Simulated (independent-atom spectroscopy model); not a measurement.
Simulated: specular X-ray reflectivity by Parratt recursion with Névot-Croce roughness and Henke factors; no beam divergence or background; θ is the grazing angle of incidence, not 2θ. Photon energy 8047.8 eV (λ = 1.5406 Å).

Q: A film of Au lies on Al₂O₃ (density 3.95 g/cm³, roughness 0.21 nm). What thickness, density and surface roughness give this curve?

| θ (°) | log₁₀ R |
| --- | --- |
| 0.09 | -0.02 |
| 0.13 | -0.02 |
| 0.17 | -0.03 |
| 0.21 | -0.04 |
| 0.25 | -0.05 |
| 0.29 | -0.06 |
| 0.33 | -0.07 |
| 0.37 | -0.09 |
| 0.41 | -0.11 |
| 0.45 | -0.14 |
| 0.49 | -0.20 |
| 0.53 | -0.32 |
| 0.57 | -0.66 |
| 0.61 | -0.93 |
| 0.65 | -1.29 |
| 0.69 | -1.25 |
| 0.73 | -1.91 |
| 0.77 | -1.68 |
| 0.81 | -1.72 |
| 0.85 | -2.60 |
| 0.89 | -2.15 |
| 0.93 | -2.03 |
| 0.97 | -2.75 |
| 1.01 | -2.90 |
| 1.05 | -2.35 |
| 1.09 | -2.62 |
| 1.13 | -4.96 |
| 1.17 | -2.88 |
| 1.21 | -2.70 |
| 1.25 | -3.25 |
| 1.29 | -4.05 |
| 1.33 | -3.06 |
| 1.37 | -3.07 |
| 1.41 | -3.74 |
| 1.45 | -3.82 |
| 1.49 | -3.30 |
| 1.53 | -3.40 |
| 1.57 | -3.97 |
| 1.61 | -3.85 |
| 1.65 | -3.54 |
| 1.69 | -3.67 |
| 1.73 | -4.07 |
| 1.77 | -3.95 |
| 1.81 | -3.77 |
| 1.85 | -3.89 |
| 1.89 | -4.15 |
| 1.93 | -4.08 |
| 1.97 | -3.97 |
| 2.01 | -4.08 |
| 2.05 | -4.24 |

A: The curve was made with thickness 26.7 nm, density 18.54 g/cm³ and roughness 0.86 nm. In a fit the fringe spacing fixes the thickness, the fringe contrast, and the critical angle where the film's is the higher one, the density, and the decay at high angle the roughness. Three successive clear minima on this grid, from 1.57° to 1.89°, give λ/(2Δsin θ) ≈ 28 nm without a refraction correction.
